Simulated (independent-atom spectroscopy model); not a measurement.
# Angle-resolved photoemission from 0.87 nm Nb on SrTiO₃

Calculated: angle-resolved photoelectron peak ratio of a uniform film on a substrate, with effective attenuation lengths from TPP-2M inelastic mean free paths (nominal band gaps) corrected for elastic scattering by the single-scattering albedo, Dirac-Hartree-Slater cross sections, magic-angle geometry in the dipole approximation. Angles are from the surface normal. Film Nb (7.9 g/cm³) on SrTiO₃ (5.12 g/cm³), photon energy 5414.7 eV, peaks Nb 2p3/2 (film) and Ti 1s (substrate).

Attenuation lengths: 3.93 nm for the film peak in the film, 0.790 nm for the substrate peak in the film and 0.856 nm in the substrate.

The ratio is R = R∞·[1 − exp(−d/(L_f cos θ))]/exp(−d/(L_s cos θ)), with L_f and L_s the first two lengths and R∞ = 8.737 the ratio of the bulk signals, which holds the third.

```
emission angle (°)  film/substrate ratio
                 0                  5.22
                10                  5.38
                20                  5.92
                30                  7.03
                40                  9.23
                45                  11.1
                50                  14.1
                55                  19.1
```
